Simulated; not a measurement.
TiAu₄:
```
TiAu4
1.0
   -3.23248     3.23248     1.97659
    3.23248    -3.23248     1.97659
    3.23248     3.23248    -1.97659
Ti Au
1 4
Direct
  0.00000   0.00000   0.00000
  0.20593   0.60534   0.81127
  0.79407   0.39466   0.18873
  0.39466   0.20593   0.60059
  0.60534   0.79407   0.39941
```

Relaxed with PBEsol. Special points in fractions of this cell's reciprocal vectors: Γ (0.000, 0.000, 0.000); X (0.000, 0.000, 0.500); M (-0.500, 0.500, 0.500); Z (0.343, 0.343, -0.343); Z0 (-0.343, 0.657, 0.343); P (0.250, 0.250, 0.250); N (0.000, 0.500, 0.000).

List the band energies nearest the Fermi level at these points for PBEsol (plane waves, PAW).

In eV from the Fermi level; about four levels below and three above (degenerate sets whole), none deeper than 8.9 eV; points with the same levels are listed once.

```tsv
k	below	above
Γ	-2.90 -2.81 -2.64 -0.49	0.15 0.54 0.54
X	-3.21 -3.06 -2.82 -0.33	0.11 0.17 0.39
M	-2.87 -2.87 -2.70 -2.38 -2.38	0.72 0.87 0.87
Z	-2.26 -2.13 -2.13 -0.75	0.51 0.89 0.97 0.97
P	-2.58 -2.58 -2.54 -1.99	0.43 0.68 0.68
N	-3.06 -2.27 -1.83 -1.49	0.09 0.32 0.56
```

Space group I4/m. The workflow started from a Materials Project entry (that database holds measured and hypothetical structures alike); the Crystallography Open Database copy checked does not list it. With Ti and Au taken as one species the cell is a slightly distorted fcc lattice (Fm-3m): it is an ordered fcc superstructure of the MoNi₄ type. Its standing as an ambient phase is unchecked. Symmetry was held in the PBEsol relaxation; its stability against distortions is not shown here. The run is not spin-polarised. Spin–orbit coupling is left out wherever it is not named.

Potentials: the later of the program's two PAW sets.
